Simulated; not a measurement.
Input and command of a calculation (plane waves; scalar-relativistic PAW potentials unless the input names others):

```yaml
crystal:
  lattice:
    - [3.9348005916, 0.0, 0.0]
    - [0.0, 3.9348005916, 0.0]
    - [0.0, 0.0, 3.9348005916]
  atoms:
    - { symbol: Sc, position: [0.5, 0.5, 0.5] }
    - { symbol: Sr, position: [0.0, 0.0, 0.0] }
basis:
  ecutwfc: 420
kpoints:
  mp_grid: { grid: [10, 10, 10] }
hamiltonian:
  xc: pbe
scf:
  occupations: { method: gaussian, width: 0.1 }
  max_iter: 3
output:
  forces: true
  eigenvalues: true
  stress: true
relax:
  adjacent_minimum: "off"
  f_tol: 0.01
  max_steps: 60
  cell: { stress_tol: 0.1 }
```

```bash
dft run input.yaml --threads 1 --pin off --max-ram 1331MiB --backend cpu --events-out ev --progress --plain --runs-dir out
```

Abridged log:
```
Basis set: ecut = 420 eV, 1213 PW (Γ), exchange–correlation on 54×54×54 points (8 copies of the dense FFT grid, shifted against one another)
Bands: 15, of which v1, the nominal top of the filled ones, is band 11 counted from 1 (10 counted from 0)
Symmetry: 48 space group operations
k-points: 56 of 1000
SCF iter   1: F=—  HF=-5679.028306 eV  |F-HF|=—  |Δ(HF+E_count)|=         —  Δρ=4.39e-3  dr2=1.03e-2  ethr=1.77e-3  ⟨swp⟩=5.2  Hψ=10684  notcnv=0
SCF iter   2: F=—  HF=-5679.028350 eV  |F-HF|=—  |Δ(HF+E_count)|=   4.41e-5  Δρ=2.31e-3  dr2=2.40e-3  ethr=4.90e-5  ⟨swp⟩=4.0  Hψ=4743  notcnv=0
SCF iter   3: F=—  HF=-5679.028678 eV  |F-HF|=—  |Δ(HF+E_count)|=   3.28e-4  Δρ=8.69e-4  dr2=6.55e-4  ethr=1.14e-5  ⟨swp⟩=3.2  Hψ=4538  notcnv=0
```

What is wrong with this input?

The fault is too few SCF iterations (scf.max_iter: not typed → 3, the first being the value of the sound run). Setting it back cures it. The log, from which this was withheld above, says: «Error: did not converge after 3 iterations: dr2 = 6.55e-4 (threshold 1.00e-7), under the density mixer `msr1`, which `scf.mixing.algorithm: auto` chose by the deck's other keys (type `scf.mixing.algorithm: msr1` to keep it); raise `scf.max_iter`, which need not help a stalled SCF, or adjust the mixing (`scf.mixing`) or, under a smearing, its width (`scf.occupations.width` …» The run stopped without converging. A reference run from the same start on usual settings converged, and the end of its own relaxation has pressure 0.01 GPa, largest force 0.000 eV/Å, no gap on the mesh.

Of two timed runs behind this (inputs of 2 atoms; 1 unconverged or failed), the shorter lasted 3.8 s of wall time and the longer 21 s, on one thread (processor not recorded). The program was a development build.
